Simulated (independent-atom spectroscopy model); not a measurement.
Calculated for a thin film: kinematic factor at the mean atomic weight, Rutherford cross section in the laboratory frame with L'Ecuyer screening, area = atoms × cross section. Energy loss, isotope splitting and nuclear resonances are left out, resolution is ideal, and atoms about as light as the ion give no peak. Conditions: 2.3 MeV ⁴He ions, scattering angle 170°.

Problem. Which composition gives this spectrum?

```
energy (keV)  relative intensity
        1398                 5.2
        2041                31.7
        2125               100.0
```

In this model the signal per atom, relative to the largest, is 0.0393 for the peak at 1398, 0.475 for the peak at 2041, 1.00 for the peak at 2125.

A. Cs₂HgS₃
B. Cs₂HgS₂
C. Cs₂Hg₆S₇
D. Cs₂Hg₃S₄

Solution. D. Assignments: 1398 S, 2041 Cs, 2125 Hg. Intensity over signal per atom gives S 5.2/0.0393 ≈ 130, Cs 31.7/0.475 ≈ 67, Hg 100.0/1.00 ≈ 100, in the ratio 4 : 2 : 3.
